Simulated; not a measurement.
CaO (rock salt)

```
CaO
1.0
    0.00000     4.70779     4.70779
    2.35390     2.35390     4.70779
    2.35390     2.35390     0.00000
Ca O
2 2
Cartesian
  0.00000   0.00000   0.00000
  2.35390   4.70779   7.06169
  2.35390   7.06169   7.06169
  2.35390   4.70779   4.70779
```

The atoms are displaced by Q × the pattern below (from a DFPT mode at X = (0.5, 0.5, 0.0), largest move 1; Q in Å), at fixed cell. It is one choice among 2 degenerate patterns. (q is in reciprocal vectors of the primitive cell; the cell shown is doubled to hold the pattern.)

| atom | x | y | z |
|---|---|---|---|
| Ca1 | 0.000 | 1.000 | 0.000 |
| Ca2 | 0.000 | -1.000 | 0.000 |
| O3 | 0.000 | -0.712 | 0.000 |
| O4 | 0.000 | 0.712 | 0.000 |

Computed with LDA (plane waves to 420 eV, PAW, scalar-relativistic). k mesh 12×12×12 (Γ-centred), Fermi-Dirac smearing 0.05 eV. E stands for the smeared free energy. Stress and pressure are positive under compression. CaO was relaxed with its symmetry unable to fall. The relaxation of CaO began in Cmce and ended in this group. ΔE is measured from the undisplaced structure.

```tsv
Q (Å)	−dE/dQ from forces (eV/Å)	ΔE (meV/cell)	P (GPa)
-0.280	4.012	573	-0.63
-0.233	3.381	400	-0.46
-0.187	2.732	257	-0.30
-0.140	2.065	(withheld)	-0.17
-0.093	1.384	(withheld)	-0.08
-0.047	0.695	16	-0.02
0.000	0.000	0	0.00
0.047	-0.695	16	-0.02
0.093	-1.384	(withheld)	-0.08
0.140	-2.065	(withheld)	-0.17
0.187	-2.732	257	-0.30
0.233	-3.381	400	-0.46
0.280	-4.012	573	-0.63
```

Question: Complete the blanks.

Answer: 
- -0.140, ΔE (meV/cell): 145
- -0.093, ΔE (meV/cell): 65
- 0.093, ΔE (meV/cell): 65
- 0.140, ΔE (meV/cell): 145

(For displaced atoms, the force is minus the slope of the energy, and its curvature is a force constant, which sets phonon frequencies.)
